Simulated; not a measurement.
An input:

Input:
```yaml
crystal:
  lattice:
    - [2.0494196587, 1.1832329916, 6.7575049598]
    - [-2.0494196587, 1.1832329916, 6.7575049598]
    - [0.0, -2.3664659833, 6.7575049598]
  atoms:
    - { symbol: Zn, position: [0.5012464361, 0.5012464361, 0.5012464361] }
    - { symbol: Hg, position: [0.9970312709, 0.9970312709, 0.9970312709] }
    - { symbol: Se, position: [0.8690252215, 0.8690252215, 0.8690252215] }
    - { symbol: Se, position: [0.3826830716, 0.3826830716, 0.3826830716] }
kpoints:
  mp_grid: { grid: [12, 12, 12] }
basis: { xc_grid: 2 }
hamiltonian:
  xc: lda
  pseudopotentials: { kind: paw }
scf:
  occupations: { method: gaussian, width: 0.05 }
relax:
  f_tol: 0.002
  max_steps: 60
  cell: { stress_tol: 0.008 }
output: { eigenvalues: true }
```

Task: How many symmetry operations and irreducible k-points will the run report?

Result: 6 operations, 189 of 1728 k-points.

Task: With a cutoff of 420 eV, how many plane waves at Γ?

Result: 1907.

It took about 90 core-seconds (a rough figure) on shared server cores.

Space group R3m. The workflow started from a Materials Project entry (that database holds measured and hypothetical structures alike); the Crystallography Open Database copy checked does not list it. Whether it is the stable phase at ambient conditions was not checked. The LDA relaxation kept the symmetry of its start; whether a distortion lowers the energy is not shown. Scalar-relativistic: spin–orbit coupling is off unless named, which matters more the heavier the elements.

Potentials: the later of the program's two PAW sets.

The program is a plane-wave DFT code.
